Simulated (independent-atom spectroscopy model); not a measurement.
Model calculation of the angle-resolved photoelectron peak ratio of a uniform film on a substrate, with effective attenuation lengths from TPP-2M inelastic mean free paths (nominal band gaps) corrected for elastic scattering by the single-scattering albedo, Dirac-Hartree-Slater cross sections, magic-angle geometry in the dipole approximation. Angles are from the surface normal. Film La (5.58 g/cm³) on MgO (3.58 g/cm³), photon energy 5414.7 eV, peaks La 3p3/2 (film) and Mg 1s (substrate).

Attenuation lengths: 6.01 nm for the film peak in the film, 5.80 nm for the substrate peak in the film and 7.19 nm in the substrate.

Question: The model is R = R∞·[1 − exp(−d/(L_f cos θ))]/exp(−d/(L_s cos θ)), with L_f and L_s the lengths of the film and substrate peaks in the film, and R∞ = 1.025 the ratio of the two bulk signals. How thick is the film?

| emission angle (°) | film/substrate ratio |
| --- | --- |
| 0 | 1.29 |
| 10 | 1.32 |
| 20 | 1.42 |
| 30 | 1.61 |
| 40 | 1.96 |
| 45 | 2.24 |
| 50 | 2.64 |
| 55 | 3.26 |

Answer: d = 4.8 nm. At normal emission 1 − exp(−d/L_f) = 0.550 and exp(−d/L_s) = 0.437, which gives R ≈ 1.29.
